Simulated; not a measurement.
Consider the following.

Relaxed Cs2SnI6 (K2PtCl6 type, space group Fm-3m):

```yaml
crystal:
  lattice:
    - [0.00000, 6.01654, 6.01654]
    - [6.01654, 0.00000, 6.01654]
    - [6.01654, 6.01654, 0.00000]
  atoms:
    - { symbol: Cs, position: [0.25000, 0.25000, 0.25000] }
    - { symbol: Cs, position: [0.75000, 0.75000, 0.75000] }
    - { symbol: Sn, position: [0.00000, 0.00000, 0.00000] }
    - { symbol: I, position: [0.75807, 0.24193, 0.24193] }
    - { symbol: I, position: [0.24193, 0.75807, 0.75807] }
    - { symbol: I, position: [0.24193, 0.75807, 0.24193] }
    - { symbol: I, position: [0.75807, 0.24193, 0.75807] }
    - { symbol: I, position: [0.24193, 0.24193, 0.75807] }
    - { symbol: I, position: [0.75807, 0.75807, 0.24193] }
```

The atoms are displaced by Q × the pattern below (from a DFPT mode at Γ, largest move 1; Q in Å), at fixed cell. It is one choice among 2 degenerate patterns.

```
atom       x       y       z
----  ------  ------  ------
I4    -0.354   0.000   0.000
I5     0.354   0.000   0.000
I6     0.000  -0.646   0.000
I7     0.000   0.646   0.000
I8     0.000   0.000   1.000
I9     0.000   0.000  -1.000
```

Atoms not listed stay in place.

Level of theory: PBE (plane waves to 420 eV, PAW, scalar-relativistic). k mesh 5×5×5 (Γ-centred), Fermi-Dirac smearing 0.05 eV. E stands for the smeared free energy. Cs2SnI6 was relaxed with its symmetry unable to fall. Spin-orbit coupling is left out, though I is heavy. The relaxed volume of Cs2SnI6 is well above the measured one; the method has no dispersion term. The zero of ΔE is the undisplaced structure.

The scan covers Q from -0.100 to 0.100 Å in 13 points.

### Question
Is the energy the same for displacements of ±0.100 Å, and if not, which side lies higher?

### Answer
Not even: the negative side lies higher at ±0.100 Å.

### Question
Which space group does the distorted structure have?

### Answer
Fmmm (No. 69), lowered from Fm-3m.

### Question
What is the energy change at Q = 0.100 Å?

### Answer
51.7 meV/cell.

### Question
What harmonic wavenumber does the curvature at Q = 0 give?

### Answer
87 cm⁻¹.

(A displaced cell: forces are minus the slopes of the energy, force constants its curvatures, and phonons follow from these.)
